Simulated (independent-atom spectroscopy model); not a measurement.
Calculated for a thin film: kinematic factor at the mean atomic weight, Rutherford cross section in the laboratory frame with L'Ecuyer screening, area = atoms × cross section. Energy loss, isotope splitting and nuclear resonances are left out, resolution is ideal, and atoms about as light as the ion give no peak. Conditions: 2 MeV ⁴He ions, scattering angle 150°.

Q: Which composition gives this spectrum?

```tsv
energy (keV)	relative intensity
1628	23.6
1763	57.6
1824	100.0
```

In this model the signal per atom, relative to the largest, is 0.236 for the peak at 1628, 0.576 for the peak at 1763, 1.00 for the peak at 1824.

A. Dy₂Sn₂Ge
B. Dy₂Sn₃Ge
C. DySnGe
D. Dy₂Sn₃Ge₃

A: C. Assignments: 1628 Ge, 1763 Sn, 1824 Dy. Intensity over signal per atom gives Ge 23.6/0.236 ≈ 100, Sn 57.6/0.576 ≈ 100, Dy 100.0/1.00 ≈ 100, in the ratio 1 : 1 : 1.
